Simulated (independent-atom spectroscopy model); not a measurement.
X-ray reflectivity of WS₂ / GaN

Simulated: specular X-ray reflectivity by Parratt recursion with Névot-Croce roughness and Henke factors; no beam divergence or background; θ is the grazing angle of incidence, not 2θ. Photon energy 8047.8 eV; layers from the top.

```csv
layer,density (g/cm³),thickness (nm),roughness of its top (nm)
WS₂,7.31,2.85,0.91
GaN,6.15,substrate,0.78
```

(θ (°), log₁₀ R): (0.100, -0.02), (0.150, -0.02), (0.200, -0.04), (0.250, -0.05), (0.300, -0.08), (0.350, -0.54), (0.400, -1.10), (0.450, -1.44), (0.500, -1.71), (0.550, -1.94), (0.600, -2.14), (0.650, -2.33), (0.700, -2.50), (0.750, -2.68), (0.800, -2.84), (0.850, -3.01), (0.900, -3.17), (0.950, -3.34), (1.000, -3.51), (1.050, -3.68), (1.100, -3.86), (1.150, -4.03), (1.200, -4.22), (1.250, -4.40), (1.300, -4.59), (1.350, -4.79), (1.400, -4.99), (1.450, -5.19), (1.500, -5.39), (1.550, -5.59), (1.600, -5.79), (1.650, -5.99), (1.700, -6.17), (1.750, -6.35), (1.800, -6.51), (1.850, -6.66), (1.900, -6.81), (1.950, -6.95), (2.000, -7.09), (2.050, -7.23), (2.100, -7.37), (2.150, -7.52), (2.200, -7.67), (2.250, -7.83), (2.300, -8.00), (2.350, -8.18), (2.400, -8.37), (2.450, -8.57), (2.500, -8.77), (2.550, -8.99)

The reflectivity stays below one half from 0.35° on. Away from its ends the grid shows no minima deeper than 0.02 in log₁₀ R, and log₁₀ R is -9.0 at 2.55°.
